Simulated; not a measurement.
One stationary structure of Te₂Mo. Calculation: PBE (plane waves to 420 eV, PAW, scalar-relativistic).

```xyz
6
Lattice="3.3884 0.0000 0.0000 -1.6942 2.9344 0.0000 0.0000 0.0000 15.7058" Properties=species:S:1:pos:R:3 pbc="T T T"
Te     0.0000     1.9563     6.6642
Mo     1.6942     0.9781    14.7690
Te     0.0000     1.9563    12.8023
Te     1.6942     0.9781     2.9035
Te     1.6942     0.9781     9.0416
Mo     0.0000     1.9563     0.9368
```

### Question
Find the space group and the Wyckoff positions (tolerance 0.01 Å).

### Answer
Space group P-3m1 (No. 164); a = b = 3.388 Å, c = 15.706 Å, α = β = 90.00°, γ = 120.00°

| atom | site | symmetry | x | y | z |
|---|---|---|---|---|---|
| Te | 2d | 3m. | 0.3333 | 0.6667 | 0.4243 |
| Mo | 2d | 3m. | 0.3333 | 0.6667 | 0.0596 |
| Te | 2d | 3m. | 0.6667 | 0.3333 | 0.1849 |

### Question
Give the shortest distances between elements (the closest pairs, up to four, under 3.6 Å).

### Answer
Mo–Mo 2.71 Å; Mo–Te 2.77 Å; Te–Te 3.08 Å.

The volume per atom is 26.03 Å³. The density is 7.47 g/cm³.

No spin polarisation in the result.

The run could not lose the symmetry of its start.

It was reached from a disturbed copy of a P6₃/mmc (No. 194) cell (AFLOW prototype AB2_hP6_194_c_f (C7, as in MoS2)), against which it lies +0.55 eV/atom.

The first start was generated by placing the elements on the sites of a structure type. Materials Project lists a structure of Te2Mo in the same space group, P-3m1 (No. 164); the sites were not compared with it, nor with measured phases. Known forms of Te2Mo include space group No. 194.
